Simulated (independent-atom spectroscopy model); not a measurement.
## X-ray reflectivity of MoSe₂ / SiC

Model calculation of the specular X-ray reflectivity by Parratt recursion with Névot-Croce roughness and Henke factors; no beam divergence or background; θ is the grazing angle of incidence, not 2θ. Photon energy 17479.3 eV; layers from the top.

| layer | density (g/cm³) | thickness (nm) | roughness of its top (nm) |
| --- | --- | --- | --- |
| MoSe₂ | 6.67 | 28 | 0.15 |
| SiC | 3.21 | substrate | 0.46 |

(θ (°), log₁₀ R): (0.070, -0.02), (0.090, -0.03), (0.110, -0.04), (0.130, -0.06), (0.150, -0.12), (0.170, -0.71), (0.190, -0.85), (0.210, -1.56), (0.230, -1.49), (0.250, -1.59), (0.270, -2.34), (0.290, -1.93), (0.310, -2.05), (0.330, -2.74), (0.350, -2.38), (0.370, -2.36), (0.390, -2.94), (0.410, -2.84), (0.430, -2.63), (0.450, -2.99), (0.470, -3.32), (0.490, -2.93), (0.510, -3.05), (0.530, -3.59), (0.550, -3.31), (0.570, -3.18), (0.590, -3.55), (0.610, -3.75), (0.630, -3.42), (0.650, -3.53), (0.670, -3.98), (0.690, -3.75), (0.710, -3.62), (0.730, -3.93), (0.750, -4.12), (0.770, -3.83), (0.790, -3.90), (0.810, -4.27), (0.830, -4.14), (0.850, -3.99), (0.870, -4.22), (0.890, -4.43), (0.910, -4.20), (0.930, -4.21), (0.950, -4.51), (0.970, -4.48), (0.990, -4.32), (1.010, -4.47), (1.030, -4.69), (1.050, -4.53), (1.070, -4.50), (1.090, -4.71), (1.110, -4.77), (1.130, -4.62), (1.150, -4.70), (1.170, -4.90), (1.190, -4.82), (1.210, -4.76), (1.230, -4.91), (1.250, -5.00)

The reflectivity stays below one half from 0.17° on. Away from its ends the grid shows 15 minima deeper than 0.02 in log₁₀ R, and log₁₀ R is -5.0 at 1.25°. Above the critical angle this step would barely resolve the fastest fringes.
